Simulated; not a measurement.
# Guessed and relaxed cells of MgSe

A trial structure of MgSe was built thus: 4-connected net, two elements alternating (Pmma, No. 51). Lengths were set from tabulated atomic sizes, so they are only a guess.

start.xyz

```xyz
8
Lattice="8.1443 0.0000 0.0000 0.0000 4.6372 0.0000 0.0000 0.0000 4.3908" Properties=species:S:1:pos:R:3 pbc="T T T"
Mg    6.1082    0.0000    1.5605
Mg    0.0000    2.3186    0.0000
Mg    2.0361    0.0000    2.8303
Mg    4.0721    2.3186    0.0000
Se    6.1082    2.3186    2.8303
Se    0.0000    0.0000    0.0000
Se    2.0361    2.3186    1.5605
Se    4.0721    0.0000    0.0000
```

Computed with DFT PBE, scalar-relativistic, plane waves, PAW. Cutoff 420 eV, Gaussian smearing, Γ-centred meshes. Cell and atoms relax first on a coarse mesh and then on a converged one. In between, the cell is made exact in the group found at 0.06 Å. The steps can't lower the symmetry of their start. No spin polarisation.

end.xyz

```xyz
2
Lattice="0.0000 2.7547 2.7547 2.7547 0.0000 2.7547 2.7547 2.7547 0.0000" Properties=species:S:1:pos:R:3 pbc="T T T"
Mg    2.7547    2.7547    2.7547
Se    0.0000    0.0000    0.0000
```

The symmetry goes from Pmma (No. 51) to Fm-3m (No. 225), and the primitive cell from 8 to 2 atoms. The end has the rock salt type. The volume per atom grows by 0.8 %, from 20.7 to 20.9 Å³. The shortest distance goes from 2.32 Å (Mg–Se) to 2.75 Å (Mg–Se). The energy falls by about 0.39 eV/atom (the start's value is from the coarse mesh). The end is written in a standard setting, so origin, axes and order of atoms can differ from the start's.

* Volume per atom: 20.90 Å³
* Density: 4.10 g/cm³
* Energy over the elements: −1.242 eV/atom
* Gap on the 10×10×10 mesh of the 2-atom cell: 1.77 eV

Formation energies are uncorrected and refer to the elements' standard structures at the same level. A negative formation energy is needed for stability but isn't enough: competing phases decide.

The last run used Gaussian smearing of 0.02 eV. Kohn–Sham gaps at this level usually fall short of measured ones. The reference form of Se is held partly by dispersion forces, which this level lacks. A later test with randomly moved atoms came back to the same energy, though modes that don't fit the test's cell weren't probed. In all, the 3 runs took 2.4 min on 1 thread of Arm Neoverse V1, with other jobs on the host.
